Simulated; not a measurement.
## RbCrF3, a known structure type with other elements, at an estimated volume

```
Rb F Cr
1.0
     4.18555    0.00000    0.00000
     0.00000    4.18555    0.00000
     0.00000    0.00000    4.18555
Rb F Cr
1 3 1
Direct
  0.00000 0.00000 0.00000
  0.50000 0.50000 0.00000
  0.00000 0.50000 0.50000
  0.50000 0.00000 0.50000
  0.50000 0.50000 0.50000
```

The numbers come from plane-wave PAW DFT: r2SCAN, spin-orbit coupling, 500 eV, 6×6×6 Γ-centred k points, cold occupations (width 0.1466 eV). Nothing was relaxed.

Magnetic state (reached from a saved solution, and it need not be the lowest): Cr5 along (0.00, 0.00, 1.00).

Task: Which element gives electrons and which takes them?

Result: Bader charges in e: Rb +0.90, Cr +1.58, F -0.83. In the mean Cr gives up most and F takes most.

Task: Metal or insulator?

Result: It is a metal, with about 1 states/eV a cell as the mean within 0.25 eV of the Fermi level, mostly Cr d (84 %).

Task: Give the spin moments.

Result: Cr5 3.76 μB of spin moment in Bader basins; net size 4.00 μB a cell.

Task: What is the formation energy?

Result: -2.86 eV an atom against the elements' usual phases (free molecules for gases, crystals otherwise, with no correction for O₂ or N₂), so it is bound against them; other compounds may still compete. 

Task: What does the stress say?

Result: The pressure is -0.1 GPa (compression positive), so with the atoms held at these fractions the cell is close to zero pressure.

Origin: a known structure type with other elements, at an estimated volume, so it need not be a known compound. Caveats: semilocal functionals often miss the gap of such magnets.

Timing: the run behind this (5 atoms in its input) needed 1.8 min of wall time on 2 threads (processor not recorded). The program was a development build.
